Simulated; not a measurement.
The end point of a relaxation of AlNi$_{3}$. Space group P6₃/mmc (No. 194). All values below come from PBEsol (plane waves to 420 eV, PAW, scalar-relativistic).

```cif
data_Al2Ni6
_chemical_formula_sum 'Al2 Ni6'
_space_group_name_H-M_alt 'P 1'
_space_group_IT_number 1
_cell_length_a 6.61231
_cell_length_b 6.61231
_cell_length_c 4.09468
_cell_angle_alpha 90.000
_cell_angle_beta 90.000
_cell_angle_gamma 120.000
loop_
_space_group_symop_operation_xyz
  'x, y, z'
loop_
_atom_site_label
_atom_site_type_symbol
_atom_site_fract_x
_atom_site_fract_y
_atom_site_fract_z
_atom_site_occupancy
Al1 Al 0.33333 0.66667 0.75000 1
Al2 Al 0.66667 0.33333 0.25000 1
Ni1 Ni 0.45062 0.54938 0.25000 1
Ni2 Ni 0.45062 0.90123 0.25000 1
Ni3 Ni 0.09877 0.54938 0.25000 1
Ni4 Ni 0.54938 0.45062 0.75000 1
Ni5 Ni 0.54938 0.09877 0.75000 1
Ni6 Ni 0.90123 0.45062 0.75000 1
```

### Question
Give the magnetic moment at the level PBEsol.

### Answer
Net 0.35 μB/atom, ferromagnetic.

Spin state reached: ferromagnetic (net 0.35 μB/atom), from parallel starting moments; other spin orders were not run from this start.

The run could not lose the symmetry of its start.

The first start was generated by a random draw of sites in a space group. Materials Project lists a structure of AlNi3 in the same space group, P6₃/mmc (No. 194); the sites were not compared with it, nor with measured phases. Known forms of AlNi3 include space group No. 221.
